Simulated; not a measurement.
Geometry optimisation: input, command and trajectory.

```yaml
crystal:
  lattice:
    - [0.0, 4.4555, 4.4555]
    - [4.4555, 0.0, 4.4555]
    - [4.4555, 4.4555, 0.0]
  atoms:
    - { symbol: K, position: [0.5, 0.5, 0.5] }
    - { symbol: Rb, position: [0.25, 0.25, 0.25] }
    - { symbol: Rb, position: [0.75, 0.75, 0.75] }
    - { symbol: Mo, position: [0.0, 0.0, 0.0], spin: 1.78 }
    - { symbol: F, position: [0.773, 0.227, 0.227] }
    - { symbol: F, position: [0.227, 0.773, 0.227] }
    - { symbol: F, position: [0.227, 0.773, 0.773] }
    - { symbol: F, position: [0.773, 0.227, 0.773] }
    - { symbol: F, position: [0.227, 0.227, 0.773] }
    - { symbol: F, position: [0.773, 0.773, 0.227] }
basis:
  ecutwfc: 420
kpoints:
  mp_grid: { grid: [6, 6, 6] }
hamiltonian:
  xc: pbe
scf:
  occupations: { method: gaussian, width: 0.02 }
output:
  forces: true
  stress: true
  eigenvalues: true
  populations: true
magnetization:
  spin_polarized: true
relax:
  adjacent_minimum: "off"
  f_tol: 0.005
  max_steps: 80
  cell: { stress_tol: 0.05 }
```

```bash
dft run input.yaml --threads 2 --pin off --max-ram 5120MiB --backend cpu --events-out ev --progress --plain --runs-dir out
```

Method: DFT PBE, scalar-relativistic, plane waves, PAW.

Of 8 frames 8 are shown, positions in Å and forces in eV/Å; the SCF threshold varies from step to step. Steps run on the plane waves of an earlier cell, with a Pulay correction in the pressure. The basis is chosen afresh for the last frame, the zero of the energies, and at times for earlier ones too; energy and pressure step there, also at an unchanged geometry. Here that happened at step 5 (-6 meV/atom, 0.6 GPa); the frames before carry an error of that size.

```xyz
10
Lattice="0.0000 4.4555 4.4555 4.4555 0.0000 4.4555 4.4555 4.4555 0.0000" Properties=species:S:1:pos:R:3:forces:R:3 pbc="T T T" step=1 free_energy_over_end_meV_per_atom=24.79 pressure_GPa=5.16
K     4.4555    4.4555    4.4555    0.0000    0.0000    0.0000
Rb    2.2277    2.2277    2.2277    0.0000    0.0000    0.0000
Rb    6.6833    6.6833    6.6833    0.0000    0.0000    0.0000
Mo    0.0000    0.0000    0.0000    0.0000    0.0000    0.0000
F     2.0228    4.4555    4.4555    0.3746    0.0000    0.0000
F     4.4555    2.0228    4.4555    0.0000    0.3746    0.0000
F     6.8882    4.4555    4.4555   -0.3746    0.0000    0.0000
F     4.4555    6.8882    4.4555    0.0000   -0.3746    0.0000
F     4.4555    4.4555    2.0228    0.0000    0.0000    0.3746
F     4.4555    4.4555    6.8882    0.0000    0.0000   -0.3746
10
Lattice="0.0000 4.5857 4.5857 4.5857 0.0000 4.5857 4.5857 4.5857 0.0000" Properties=species:S:1:pos:R:3:forces:R:3 pbc="T T T" step=2 free_energy_over_end_meV_per_atom=7.37 pressure_GPa=0.09
K     4.5857    4.5857    4.5857    0.0000    0.0000    0.0000
Rb    2.2929    2.2929    2.2929    0.0000    0.0000    0.0000
Rb    6.8786    6.8786    6.8786    0.0000    0.0000    0.0000
Mo    0.0000    0.0000    0.0000    0.0000    0.0000    0.0000
F     2.0571    4.5857    4.5857    0.1159    0.0000    0.0000
F     4.5857    2.0571    4.5857    0.0000    0.1159    0.0000
F     7.1143    4.5857    4.5857   -0.1159    0.0000    0.0000
F     4.5857    7.1143    4.5857    0.0000   -0.1159    0.0000
F     4.5857    4.5857    2.0571    0.0000    0.0000    0.1159
F     4.5857    4.5857    7.1143    0.0000    0.0000   -0.1159
10
Lattice="0.0000 4.5807 4.5807 4.5807 0.0000 4.5807 4.5807 4.5807 0.0000" Properties=species:S:1:pos:R:3:forces:R:3 pbc="T T T" step=3 free_energy_over_end_meV_per_atom=6.99 pressure_GPa=0.00
K     4.5807    4.5807    4.5807    0.0000    0.0000    0.0000
Rb    2.2904    2.2904    2.2904    0.0000    0.0000    0.0000
Rb    6.8711    6.8711    6.8711    0.0000    0.0000    0.0000
Mo    0.0000    0.0000    0.0000    0.0000    0.0000    0.0000
F     2.0619    4.5807    4.5807    0.0078    0.0000    0.0000
F     4.5807    2.0619    4.5807    0.0000    0.0078    0.0000
F     7.0996    4.5807    4.5807   -0.0078    0.0000    0.0000
F     4.5807    7.0996    4.5807    0.0000   -0.0078    0.0000
F     4.5807    4.5807    2.0619    0.0000    0.0000    0.0078
F     4.5807    4.5807    7.0996    0.0000    0.0000   -0.0078
10
Lattice="0.0000 4.5802 4.5802 4.5802 0.0000 4.5802 4.5802 4.5802 0.0000" Properties=species:S:1:pos:R:3:forces:R:3 pbc="T T T" step=4 free_energy_over_end_meV_per_atom=6.97 pressure_GPa=0.00
K     4.5802    4.5802    4.5802    0.0000    0.0000    0.0000
Rb    2.2901    2.2901    2.2901    0.0000    0.0000    0.0000
Rb    6.8702    6.8702    6.8702    0.0000    0.0000    0.0000
Mo    0.0000    0.0000    0.0000    0.0000    0.0000    0.0000
F     2.0622    4.5802    4.5802   -0.0001    0.0000    0.0000
F     4.5802    2.0622    4.5802    0.0000   -0.0001    0.0000
F     7.0981    4.5802    4.5802    0.0001    0.0000    0.0000
F     4.5802    7.0981    4.5802    0.0000    0.0001    0.0000
F     4.5802    4.5802    2.0622    0.0000    0.0000   -0.0001
F     4.5802    4.5802    7.0981    0.0000    0.0000    0.0001
10
Lattice="0.0000 4.5802 4.5802 4.5802 0.0000 4.5802 4.5802 4.5802 0.0000" Properties=species:S:1:pos:R:3:forces:R:3 pbc="T T T" step=5 free_energy_over_end_meV_per_atom=0.70 pressure_GPa=0.62
K     4.5802    4.5802    4.5802    0.0000    0.0000    0.0000
Rb    2.2901    2.2901    2.2901    0.0000    0.0000    0.0000
Rb    6.8702    6.8702    6.8702    0.0000    0.0000    0.0000
Mo    0.0000    0.0000    0.0000    0.0000    0.0000    0.0000
F     2.0622    4.5802    4.5802    0.0014    0.0000    0.0000
F     4.5802    2.0622    4.5802    0.0000    0.0014    0.0000
F     7.0981    4.5802    4.5802   -0.0014    0.0000    0.0000
F     4.5802    7.0981    4.5802    0.0000   -0.0014    0.0000
F     4.5802    4.5802    2.0622    0.0000    0.0000    0.0014
F     4.5802    4.5802    7.0981    0.0000    0.0000   -0.0014
10
Lattice="0.0000 4.5997 4.5997 4.5997 0.0000 4.5997 4.5997 4.5997 0.0000" Properties=species:S:1:pos:R:3:forces:R:3 pbc="T T T" step=6 free_energy_over_end_meV_per_atom=0.71 pressure_GPa=0.17
K     4.5997    4.5997    4.5997    0.0000    0.0000    0.0000
Rb    2.2998    2.2998    2.2998    0.0000    0.0000    0.0000
Rb    6.8995    6.8995    6.8995    0.0000    0.0000    0.0000
Mo    0.0000    0.0000    0.0000    0.0000    0.0000    0.0000
F     2.0652    4.5997    4.5997    0.0048    0.0000    0.0000
F     4.5997    2.0652    4.5997    0.0000    0.0048    0.0000
F     7.1341    4.5997    4.5997   -0.0048    0.0000    0.0000
F     4.5997    7.1341    4.5997    0.0000   -0.0048    0.0000
F     4.5997    4.5997    2.0652    0.0000    0.0000    0.0048
F     4.5997    4.5997    7.1341    0.0000    0.0000   -0.0048
10
Lattice="0.0000 4.6067 4.6067 4.6067 0.0000 4.6067 4.6067 4.6067 0.0000" Properties=species:S:1:pos:R:3:forces:R:3 pbc="T T T" step=7 free_energy_over_end_meV_per_atom=0.90 pressure_GPa=-0.01
K     4.6067    4.6067    4.6067    0.0000    0.0000    0.0000
Rb    2.3033    2.3033    2.3033    0.0000    0.0000    0.0000
Rb    6.9100    6.9100    6.9100    0.0000    0.0000    0.0000
Mo    0.0000    0.0000    0.0000    0.0000    0.0000    0.0000
F     2.0667    4.6067    4.6067   -0.0022    0.0000    0.0000
F     4.6067    2.0667    4.6067    0.0000   -0.0022    0.0000
F     7.1466    4.6067    4.6067    0.0022    0.0000    0.0000
F     4.6067    7.1466    4.6067    0.0000    0.0022    0.0000
F     4.6067    4.6067    2.0667    0.0000    0.0000   -0.0022
F     4.6067    4.6067    7.1466    0.0000    0.0000    0.0022
10
Lattice="0.0000 4.6067 4.6067 4.6067 0.0000 4.6067 4.6067 4.6067 0.0000" Properties=species:S:1:pos:R:3:forces:R:3 pbc="T T T" step=8 free_energy_over_end_meV_per_atom=0.00 pressure_GPa=0.02
K     4.6067    4.6067    4.6067    0.0000    0.0000    0.0000
Rb    2.3033    2.3033    2.3033    0.0000    0.0000    0.0000
Rb    6.9100    6.9100    6.9100    0.0000    0.0000    0.0000
Mo    0.0000    0.0000    0.0000    0.0000    0.0000    0.0000
F     2.0667    4.6067    4.6067   -0.0018    0.0000    0.0000
F     4.6067    2.0667    4.6067    0.0000   -0.0018    0.0000
F     7.1466    4.6067    4.6067    0.0018    0.0000    0.0000
F     4.6067    7.1466    4.6067    0.0000    0.0018    0.0000
F     4.6067    4.6067    2.0667    0.0000    0.0000   -0.0018
F     4.6067    4.6067    7.1466    0.0000    0.0000    0.0018
```

The PBE cell relaxation behind this (10 atoms in its input) needed 3.8 min on 2 threads (processor not recorded). The program was a development build.
